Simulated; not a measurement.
Cu$_{3}$Se$_{2}$:
```
CELL_PARAMETERS angstrom
      6.32970     0.00000     0.00000
      0.00000     6.32970     0.00000
      0.00000     0.00000     4.32544
ATOMIC_POSITIONS crystal
  Cu 0.50000 0.50000 0.00000
  Cu 0.00000 0.00000 0.00000
  Cu 0.14540 0.64540 0.76008
  Cu 0.64540 0.85460 0.23992
  Cu 0.85460 0.35460 0.76008
  Cu 0.35460 0.14540 0.23992
  Se 0.26994 0.76994 0.26447
  Se 0.76994 0.73006 0.73553
  Se 0.73006 0.23006 0.26447
  Se 0.23006 0.26994 0.73553
```

Relaxed with r²SCAN. Special points in fractions of this cell's reciprocal vectors: Γ (0.000, 0.000, 0.000); X (0.000, 0.500, 0.000); M (0.500, 0.500, 0.000); Z (0.000, 0.000, 0.500); R (0.000, 0.500, 0.500); A (0.500, 0.500, 0.500).

List the band energies nearest the Fermi level at these points for the unnamed program at the r²SCAN level (PAW).

In eV from the Fermi level; about four levels below and three above (degenerate sets whole), none deeper than 8.9 eV; points with the same levels are listed once.

```
k                          below                above
-  -----------------------------  -------------------
Γ        -1.00 -0.79 -0.79 -0.60       0.22 0.65 0.65
X          -0.30 -0.30 0.00 0.00  2.70 2.70 3.28 3.28
M        -0.76 -0.76 -0.23 -0.23  3.28 3.28 3.55 3.55
Z  -1.54 -1.54 -1.17 -0.27 -0.27       3.50 3.88 5.27
R        -1.48 -1.48 -0.95 -0.95  0.00 0.00 3.64 3.64
A        -1.01 -1.01 -0.91 -0.91  0.12 0.12 2.12 2.12
```

Space group P-42_1m. The first step of the workflow began from a Materials Project structure, measured or hypothetical; the Crystallography Open Database files this formula in space group No. 113, but the cells were not matched. Whether it is the stable phase at ambient conditions was not checked. The r²SCAN relaxation kept the symmetry of its start; whether a distortion lowers the energy is not shown. No spin polarisation was allowed. Scalar-relativistic: spin–orbit coupling is off unless named, which matters more the heavier the elements.

Potentials: the earlier of the program's two PAW sets.
